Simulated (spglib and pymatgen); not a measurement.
## PrS structure problem

A powder of PrS is cubic.

Simulated powder pattern, Cu Kα, λ = 1.54184 Å (kinematic, ideal powder, no thermal factors, no anomalous dispersion; the 18 strongest lines at most, above 1 %, up to 2θ = 90°):

| 2θ (°) | I/Imax (%) |
|---|---|
| 26.59 | 71 |
| 30.79 | 100 |
| 44.11 | 72 |
| 52.24 | 35 |
| 54.76 | 25 |
| 64.15 | 12 |
| 70.71 | 14 |
| 72.84 | 32 |
| 81.14 | 24 |
| 87.23 | 11 |

Index the lines and give the lattice centring and cell parameters.

With 1/d² = (h² + k² + l²)/a², the values of sin²θ stand in the ratios 3 : 4 : 8 : 11 : 12 : 16 : 19 : 20 : 24 : 27. Centring F, a = b = c = 5.807 Å, α = β = γ = 90.00°. Lines: 26.59° (111), 30.79° (200), 44.11° (220), 52.24° (311), 54.76° (222), 64.15° (400), 70.71° (331), 72.84° (420), 81.14° (422), 87.23° (511)+(333). The structure behind the pattern has space group Fm-3m (No. 225); the lines alone need not fix it.

Structure: Materials Project mp-2495, relaxed with DFT. Worked out with spglib and pymatgen to 0.01 Å.
